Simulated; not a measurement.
Unnamed-code input:

Unnamed-code input:
```yaml
crystal:
  lattice:
    - [2.893030357, 0.0, 0.0]
    - [0.0, 2.893030357, 0.0]
    - [0.0, 0.0, 2.893030357]
  atoms:
    - { symbol: Si, position: [0.5, 0.5, 0.5] }
    - { symbol: Ru, position: [0.0, 0.0, 0.0] }
kpoints:
  mp_grid: { grid: [14, 14, 14] }
basis: { xc_grid: 2 }
hamiltonian:
  xc: lda
  pseudopotentials: { kind: paw }
scf:
  occupations: { method: gaussian, width: 0.05 }
relax:
  f_tol: 0.002
  max_steps: 60
  cell: { stress_tol: 0.015 }
output: { eigenvalues: true }
```

Output (shortened):

```
Relaxation: its limit of steps is 60 (relax.max_steps)
Pseudopotentials: kind: paw
Pseudopotential: Si, paw, valence charge 4
Pseudopotential: Ru, paw, valence charge 16
Functional definition: SPW92
Crystal: 2 atoms, lattice volume = 24.214 Å³
Basis set: ecut = 420 eV, 461 PW (Γ), exchange–correlation on 40×40×40 points (8 copies of the dense FFT grid, shifted against one another)
Bands: 14, of which v1, the nominal top of the filled ones, is band 10 counted from 1 (9 counted from 0)
Symmetry: 48 space group operations
Space group: Pm-3m (ITA 221), of the structure as read, at distance tolerance 2.9e-5 Å
k-points: 120 of 2744
PAW frozen core: Si, regenerated for the run's functional, and the local potential with it
PAW frozen core: Ru, regenerated for the run's functional, and the local potential with it
Initial wavefunctions: pseudopotential atomic-orbital guess
Eigensolver: davidson
Functional: x = slater, c = lda
all-band conjugate gradients solve this SCF's bands
the search or the solves at the SCF's close seem to have found levels that the self-consistency loop had missed (the run counts 1) …
SCF 1 converged in 6 iterations: F = -6368.351544 eV  dr2 = 9.55e-11
relax step   1: F+E_penalty+E_count = -6368.35154420 eV  Δ(F+E_penalty+E_count) = +0.000e0 eV  max|allowed force component| = 0.0 eV/Å  Δτ_max = 0.0000 Å  P = -0.040 GPa  Ω = 24.214 Å³  (6 SCF iters, dr2 threshold 1.00e-7 eV, accepted)
density extrapolation: transplant  |δρ|_rms = 5.566e-2 e/Å³  SAD shift = 1.869e-4 e/Å³
Crystal: 2 atoms, lattice volume = 24.210 Å³
Initial density: handed on by an earlier stage of this run
Initial wavefunctions: those handed on with the density
SCF 2 converged in 7 iterations: F = -6368.351546 eV  dr2 = 1.61e-17
relax step   2: F+E_penalty+E_count = -6368.35154569 eV  Δ(F+E_penalty+E_count) = -1.489e-6 eV  max|allowed force component| = 0.0 eV/Å  Δτ_max = 0.0000 Å  P = +0.004 GPa  Ω = 24.210 Å³  energy of the carried Pulay correction = +1.070e-6 eV  (7 SCF iters, dr2 …
Crystal: 2 atoms, lattice volume = 24.210 Å³
Initial wavefunctions: pseudopotential atomic-orbital guess (no wavefunctions were taken with the density)
SCF 3 converged in 7 iterations: F = -6368.351546 eV  dr2 = 4.11e-14
relax step   3: F+E_penalty+E_count = -6368.35154569 eV  Δ(F+E_penalty+E_count) = -9.095e-13 eV  max|allowed force component| = 0.0 eV/Å  Δτ_max = 0.0000 Å  P = +0.004 GPa  Ω = 24.210 Å³  stress off target by 4.34e-3 GPa  SCF on the basis re-selected at this …
SCF converged after 7 iterations
Stability not checked: this state was not tested for a lower state beside it, because too few of the mixer's solves of this state at the end of the SCF gave a …
Free energy (F): -6368.351546 eV
Harris-Foulkes:  -6368.351546 eV  (|F-HF|=9.09e-13)
Internal energy: -6368.351083 eV  (E = F + TS)
E sigma→0 (E₀):  -6368.351314 eV
Entropy (-TS):   -0.000463 eV (-0.231 meV/atom)
Fermi energy:    20.000222 eV
--- Per-component energies (eV) ---
  E_band       = -61.261882
  E_kinetic    = 565.305259
  E_local      = -1631.604722  (includes V_loc(G=0)·N_el)
  E_nonlocal   = 375.078557
  E_hartree    = 575.058781
  E_xc         = -248.437230
  E_vxc        = -291.461267  (∫ρ·V_xc dr)
  E_paw        = -3828.212495  (= ΣΔE_a)
  E_vpaw       = -228.697034  (= ΣTr[D̂ρ^β])
  E_aug_tail   = -0.000242  (compensation charges beyond the density's cutoff)
  E_ewald      = -2176.195005
  E_core_change = 0.656016  (= ΣΔE_core)
  E_smearing   = -0.000463  (= −TS)
  E_closure    =  0.000000  (closes the sum)
  Σ components = -6368.351546   (vs F -6368.351546, Δ=0.00e0)
--- Forces (eV/Å), atoms counted from 1 ---
  atom   1  Si     0.00000000     0.00000000     0.00000000
  atom   2  Ru     0.00000000     0.00000000     0.00000000
  max |Σ_I F_I| component: 0.0 eV/Å
--- Stress (GPa, compression-positive) ---
        0.004336       0.000000       0.000000
        0.000000       0.004336       0.000000
        0.000000       0.000000       0.004336
  P = ⅓ Tr σ = 0.0043 GPa (0.043 kbar)
  The stress holds the Pulay correction. Without it, at fixed plane waves, as pw.x and ABINIT print it: P = -0.0412 GPa
  The stress includes an estimate of the error left by incomplete SCF convergence (largest component 0.0000 GPa).
--- Band table (eV; the first three rows and the last of 120) ---
  k-point 0: bands = ["-52.8736", "-22.8622", "-22.8622", "-22.8622", "6.5428", "14.5817", "14.5817", "19.0077", "19.0077", "19.0077", "22.5853", "22.5853", "22.5853", "29.4830"]
  k-point 1: bands = ["-52.8723", "-22.8780", "-22.8609", "-22.8609", "6.6450", "14.5958", "14.6239", "18.7831", "18.7831", "19.0244", "22.2170", "22.8811", "22.8811", "29.2146"]
  k-point 2: bands = ["-52.8688", "-22.9219", "-22.8570", "-22.8570", "6.9471", "14.5859", "14.7456", "18.2745", "18.2745", "19.0717", "21.4399", "23.6067", "23.6067", "28.5236"]
  k-point 119: bands = ["-52.7986", "-23.0928", "-23.0928", "-23.0928", "12.6248", "12.6248", "12.6248", "16.7314", "20.7436", "20.7436", "22.7502", "22.7502", "22.7502", "26.5929"]
  band table: 14 of 14 bands, residual norms ≤ 1.0e-3 eV
--- Relaxed structure (2 steps of the walk, 2 accepted, 1 SCFs on fresh bases) ---
  F+E_penalty+E_count = -6368.35154569 eV   max|allowed force component| = 0.0 eV/Å   (the final SCF, on the basis selected at the relaxed cell)
to start a new deck from the relaxed geometry:
  cell:  # Å, volume = 24.2098 Å³
    - [2.8928807226858706, 0.0, 0.0]
    - [0.0, 2.8928807226858706, 0.0]
    - [0.0, 0.0, 2.8928807226858706]
  atoms:
    - { symbol: Si, position: [0.5, 0.5, 0.5] }
    - { symbol: Ru, position: [-1.6929974884553886e-40, -2.4545467326488633e-91, 0.0] }
```

Cost: roughly 10 core-seconds on shared cores.

The workflow started from a Materials Project entry (that database holds measured and hypothetical structures alike); the Crystallography Open Database copy checked does not list it. Whether it is the stable phase at ambient conditions was not checked. The LDA relaxation kept the symmetry of its start; its stability against distortions is not shown here. No spin polarisation was allowed. Scalar-relativistic: spin–orbit coupling is off unless named, which matters more the heavier the elements.

Potentials: the later of the program's two PAW sets.

The unnamed code is a plane-wave DFT program.
